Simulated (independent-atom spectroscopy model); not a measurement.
Simulated ion backscattering from a thin film (Rutherford cross sections with L'Ecuyer screening, mean atomic weights, no energy loss or resonances); ideal resolution, and atoms about as light as the ion give no peak. Conditions: 1.5 MeV ⁴He ions, scattering angle 120°.

Q: Which composition gives this spectrum?

```
energy (keV)  relative intensity
         789                 7.7
         884                 2.0
        1332                32.1
        1370               100.0
```

In this model the signal per atom, relative to the largest, is 0.0258 for the peak at 789, 0.0392 for the peak at 884, 0.642 for the peak at 1332, 1.00 for the peak at 1370.

A. Cs₂Na₂RuF₈
B. Cs₂NaRuF₆
C. Cs₂Na₂RuF₆
D. Cs₂Na₂RuF₁₂

A: B. Assignments: 789 F, 884 Na, 1332 Ru, 1370 Cs. Intensity over signal per atom gives F 7.7/0.0258 ≈ 300, Na 2.0/0.0392 ≈ 50, Ru 32.1/0.642 ≈ 50, Cs 100.0/1.00 ≈ 100, in the ratio 6 : 1 : 1 : 2.
